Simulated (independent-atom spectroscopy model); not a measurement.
**CsAlF₄: X-ray fluorescence**

Material: CsAlF₄, density 4.111 g/cm³ (from a DFT-relaxed cell). Simulated primary fluorescence of a thick homogeneous sample (Sherman equation, xraylib cascade cross sections); no secondary enhancement or detector response. Only a fixed set of main lines is modelled (Kα, Kβ; from Sc Lℓ, Lη, Lα, Lβ1-4,6,15, Lγ1-3; from Gd Mα and Mβ, which are rough), and Siegbahn partners within 80 eV are merged at their weighted mean. Lines under 1 keV or 0.3 % are left out.

Conditions: 20.216 keV photons, incidence 90°, take-off 30° from the surface.

```csv
energy (keV),assignment,relative intensity,depth (μm)
3.795,Cs Lℓ,2.8,3.3
4.142,Cs Lη,1.5,4.2
4.285,"Cs Lα1,2",100.0,4.6
4.620,Cs Lβ1,71.6,5.5
4.690,"Cs Lβ3,4",49.7,5.7
4.781,Cs Lβ6,1.1,6.0
4.935,"Cs Lβ2,15",21.7,6.5
5.281,Cs Lγ1,6.5,3.2
5.549,"Cs Lγ2,3",5.4,2.8
```

The depth is the 1/e sampling depth of each line in this geometry.

No peak is listed for Al, F: its lines are not excited, lie outside the range or fall under the cut.
